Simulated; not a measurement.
**CaTiO₃: reading a single point**

```
Ca Ti O
1.0
     2.64970    2.68168    0.00000
     5.29939   -5.36336    0.00000
     0.00000    0.00000   -3.77514
Ca Ti O
2 2 6
Direct
  0.50000 0.25000 0.00000
  0.50000 0.75000 0.00000
  0.00000 0.00000 0.50000
  0.00000 0.50000 0.50000
  0.00000 0.00000 0.00000
  0.00000 0.50000 0.00000
  0.50000 0.00000 0.50000
  0.50000 0.50000 0.50000
  0.00000 0.25000 0.50000
  0.00000 0.75000 0.50000
```

Level: r2SCAN, with U_eff = 2.65 eV on Ti d (all-electron-ortho-atomic projectors), no spin polarisation; 500 eV; 6×3×6 Γ-centred mesh; fermi-dirac occupations (width 0.1 eV); the program, fixed geometry.

Electronic structure: The gap is 2.79 eV, indirect (the least direct gap found is 3.14 eV).
Band edges: Within 0.7 eV of the edges, the states project mainly on O p (98 %) below the gap and on Ti d (93 %) above it.
Contacts: Ti–O at 1.89 Å: least valence density 0.84 e/Å³ and ELF 0.21 there. Ca–O at 2.65 Å: least valence density 0.14 e/Å³ and ELF 0.05 there, a closed-shell (ionic or weak) contact. These are pseudo-fields; inside the PAW spheres they differ from the all-electron ones.
Stress: The pressure is 15.5 GPa (compression positive), so with the atoms held at these fractions the cell would first expand. The principal stresses 14.3, 15.1, 17.0 GPa differ, so its shape would change too.

Caveats: atoms or cell far from equilibrium.

Cost: the run behind this (10 atoms in its input) took 36 s of wall time on one thread (processor not recorded). The program was a development build.
